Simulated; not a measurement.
Input:

Input:
```yaml
crystal:
  lattice:
    - [4.2033550373, 0.0, 0.0]
    - [0.0, 4.2033550373, 0.0]
    - [0.0, 0.0, 5.3935658022]
  atoms:
    - { symbol: N, position: [0.9080574761, 0.9080574761, 0.0] }
    - { symbol: N, position: [0.0919425239, 0.0919425239, 0.0] }
    - { symbol: N, position: [0.5919425239, 0.4080574761, 0.5] }
    - { symbol: N, position: [0.4080574761, 0.5919425239, 0.5] }
kpoints:
  mp_grid: { grid: [7, 7, 5] }
  band_path:
    path:
      - [[0.0, 0.0, 0.0], [0.0, 0.5, 0.0], [0.5, 0.5, 0.0], [0.0, 0.0, 0.0], [0.0, 0.0, 0.5], [0.0, 0.5, 0.5], [0.5, 0.5, 0.5], [0.0, 0.0, 0.5]]  # Γ-X-M-Γ-Z-R-A-Z
      - [[0.0, 0.5, 0.0], [0.0, 0.5, 0.5]]  # X-R
      - [[0.5, 0.5, 0.0], [0.5, 0.5, 0.5]]  # M-A
      - [VBM, CBM]
    npoints: 12
hamiltonian:
  xc: r2scan
  pseudopotentials: { kind: paw }
scf:
  n_extra_bands: 8
  convergence: { dr2_threshold: 0.0000000001 }
  occupations: { method: fixed }
checkpoint: { write: static.run }
output:
  forces: true
  stress: true
  eigenvalues: true
  cutoff_correction: 700 eV
  dos:
    e_range: [-15.0, 12.0]
    de: 0.05
    nscf_kmesh: { grid: [10, 10, 8] }
    projected: { site_lists: { cell: [N] } }
```

Output (shortened):

```
Pseudopotential: N, paw, valence charge 5
Functional definition: r2SCAN
Crystal: 4 atoms, lattice volume = 95.295 Å³
Basis set: ecut = 500 eV, 2419 PW (Γ), exchange–correlation on 128×128×160 points (64 copies of the dense FFT grid, shifted against one another)
Bands: 18, of which v1, the nominal top of the filled ones, is band 10 counted from 1 (9 counted from 0)
Symmetry: 16 space group operations
Space group: P42/mnm (ITA 136), of the structure as read, at distance tolerance 4.6e-5 Å
k-points: 30 of 245
SCF iter   1: F=—  HF=-1539.265950 eV  |F-HF|=—  |Δ(HF+E_count)|=         —  Δρ=8.12e-3  dr2=3.33e-2  dr2_τ=8.95e-1  ethr=1.77e-3  ⟨swp⟩=4.0  Hψ=2317  notcnv=0  defer=120
preconditioner: auto → none
SCF iter   2: F=—  HF=-1539.304686 eV  |F-HF|=—  |Δ(HF+E_count)|=   3.87e-2  Δρ=3.45e-3  dr2=3.85e-3  dr2_τ=8.64e-4  ethr=1.67e-4  ⟨swp⟩=2.0  Hψ=1107  notcnv=0  defer=158
SCF iter   3: F=—  HF=-1539.308814 eV  |F-HF|=—  |Δ(HF+E_count)|=   4.13e-3  Δρ=7.78e-4  dr2=1.84e-4  dr2_τ=4.11e-5  ethr=1.93e-5  ⟨swp⟩=2.0  Hψ=732  notcnv=0  defer=176
SCF iter   4: F=—  HF=-1539.309022 eV  |F-HF|=—  |Δ(HF+E_count)|=   2.08e-4  Δρ=9.79e-5  dr2=3.53e-6  dr2_τ=1.60e-6  ethr=9.22e-7  ⟨swp⟩=2.0  Hψ=719  notcnv=0  defer=180
SCF iter   5: F=—  HF=-1539.309028 eV  |F-HF|=—  |Δ(HF+E_count)|=   6.12e-6  Δρ=1.12e-5  dr2=3.46e-8  dr2_τ=5.07e-9  ethr=1.76e-8  ⟨swp⟩=2.0  Hψ=668  notcnv=0  defer=119
SCF iter   6: F=—  HF=-1539.309029 eV  |F-HF|=—  |Δ(HF+E_count)|=   5.31e-7  Δρ=1.06e-6  dr2=3.03e-10  dr2_τ=1.49e-10  ethr=1.73e-10  ⟨swp⟩=2.0  Hψ=732  notcnv=0  defer=112
SCF iter   7: F=-1539.309029 eV  HF=-1539.309029 eV  |F-HF|=3.46e-11  |Δ(HF+E_count)|=  1.10e-10  Δρ=1.29e-7  dr2=8.50e-12  dr2_τ=1.43e-12  ethr=1.00e-12  ⟨swp⟩=11.9  Hψ=3146  notcnv=0
SCF 1 converged in 7 iterations: F = -1539.309029 eV  dr2 = 8.50e-12
NSCF: frozen V_eff on 40 k-points
NSCF: frozen V_eff on 40 k-points
NSCF: frozen V_eff on 40 k-points
NSCF: frozen V_eff on 40 k-points
NSCF: frozen V_eff on 4 k-points
NSCF: frozen V_eff on 10 k-points
NSCF: frozen V_eff on 10 k-points
NSCF: frozen V_eff on 10 k-points
NSCF: frozen V_eff on 5 k-points
NSCF: frozen V_eff on 124 k-points
NSCF: frozen V_eff on 105 k-points
SCF converged after 7 iterations
Free energy (F): -1539.309029 eV
Harris-Foulkes:  -1539.309029 eV  (|F-HF|=3.46e-11)
Internal energy: -1539.309029 eV  (E = F + TS)
E sigma→0 (E₀):  -1539.309029 eV
Estimated correction to a cutoff of 700 eV: -0.014374 eV
Fermi energy:    -6.406856 eV
--- Per-component energies (eV) ---
  E_band       = -232.329238
  E_kinetic    = 502.745851
  E_local      = -1529.847169  (includes V_loc(G=0)·N_el)
  E_nonlocal   = 190.410687
  E_hartree    = 493.646072
  E_xc         = -227.326454
  E_vxc        = -326.936906  (∫ρ·V_xc dr)
  E_paw        = -515.948496  (= ΣΔE_a)
  E_vpaw       = -78.988003  (= ΣTr[D̂ρ^β])
  E_aug_tail   = 0.000070  (compensation charges beyond the density's cutoff)
  E_vtau       = 22.994043  (kinetic-family band-sum trace: ∫τ·v_τ [+ j·A + Jᵃ·Aᵃ] dr)
  E_ewald      = -452.871332
  E_core_change = -0.118258  (= ΣΔE_core)
  E_smearing   =  0.000000  (= −TS)
  E_closure    =  0.000000  (closes the sum)
  Σ components = -1539.309029   (vs F -1539.309029, Δ=0.00e0)
  [band-id]    e_kinetic+e_local+e_nonlocal+2·e_hartree+e_vxc+e_vpaw+e_augmentation_tail+e_vtau = -232.329282   (vs E_band -232.329238, Δ=-4.44e-5)
--- Forces (eV/Å), atoms counted from 1 ---
  atom   1  N     -0.00067918    -0.00067918     0.00000000
  atom   2  N      0.00067918     0.00067918     0.00000000
  atom   3  N      0.00067918    -0.00067918     0.00000000
  atom   4  N     -0.00067918     0.00067918     0.00000000
  max |Σ_I F_I| component: 2.78e-17 eV/Å
--- Stress (GPa, compression-positive) ---
        0.002639       0.000000       0.000000
        0.000000       0.002639       0.000000
        0.000000       0.000000      -0.006253
  P = ⅓ Tr σ = -0.0003 GPa (-0.003 kbar)
--- Band table (eV; the first three rows and the last of 30) ---
  k-point 0: bands = ["-25.6003", "-25.5498", "-9.9798", "-9.9798", "-8.1857", "-7.7220", "-7.7220", "-7.6268", "-7.2108", "-6.5222", "1.5045", "2.3771", "2.6708", "2.6708", "5.5329", "7.8195", "8.7780", "12.3577"]
  k-point 1: bands = ["-25.5954", "-25.5546", "-9.9776", "-9.9776", "-8.1656", "-7.7641", "-7.7253", "-7.7253", "-7.0611", "-6.5548", "1.5801", "2.2850", "2.6648", "2.6648", "5.6900", "7.4559", "9.2375", "12.4533"]
  k-point 2: bands = ["-25.5827", "-25.5671", "-9.9739", "-9.9739", "-8.0950", "-7.9582", "-7.7306", "-7.7306", "-6.8346", "-6.6578", "1.7850", "2.0535", "2.6553", "2.6553", "6.1342", "6.7796", "10.3961", "12.1789"]
  k-point 29: bands = ["-25.5588", "-25.5580", "-10.2655", "-10.2597", "-8.0593", "-8.0184", "-7.8670", "-7.8393", "-6.4150", "-6.4069", "2.2814", "2.2876", "3.0940", "3.1222", "7.1698", "7.4507", "9.1783", "9.2787"]
```

Cost: about 27 core-seconds (a rough figure) on shared cores.

Space group P4_2/mnm. The first step of the workflow began from a Materials Project structure, measured or hypothetical; the Crystallography Open Database copy checked does not list it. It is not the usual solid phase (space group No. 205). Symmetry was held in the r²SCAN relaxation; its stability against distortions is not shown here. The substance is a gas or liquid at ambient conditions. A crystal of weakly bound molecules computed without a dispersion correction: the cell and the soft elastic constants depend strongly on that.

Potentials: the later of the program's two PAW sets.

The program is a plane-wave DFT code.
